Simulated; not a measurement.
According to plane-wave PAW LDA, GeI2 in the CdI2 type structure (P-3m1) relaxes to a = 4.147 Å, c = 6.645 Å. Ge has 6 nearest neighbours from 2.95 Å (octahedral); I has 3 nearest neighbours from 2.95 Å (trigonal pyramidal). Its formation energy from the elements is -0.32 eV/atom, with no fitted shifts.

The Kohn–Sham gap is 1.73 eV (smallest direct gap 1.73 eV). The valence maximum lies on the H–A line, 95 % of the way from H and the conduction minimum at A. The electron mass is 0.18, 0.18, 1.0 mₑ (principal values).

The bulk modulus is 18.8 GPa. The relaxed-ion elastic constants in GPa are C11 = 48.3, C12 = 12.9, C13 = 11.0, C14 = -3.9, C33 = 27.0, C44 = 8.6. The elastic constants imply a Debye temperature near 151 K. Without the LO–TO term the highest mode at Γ lies at 179 cm^-1.

The workflow started from an entry of the Crystallography Open Database (COD), which files this formula under 2 space groups. Whether it is the stable phase at ambient conditions was not checked. The LDA relaxation kept the symmetry of its start; whether a distortion lowers the energy is not shown. A crystal of weakly bound layers computed without a dispersion correction: the cell and the soft elastic constants depend strongly on that. The references are the lowest solids computed at this level, not always the standard phases. Scalar-relativistic: spin–orbit coupling is off unless named, which matters more the heavier the elements.

Potentials: the later of the program's two PAW sets.
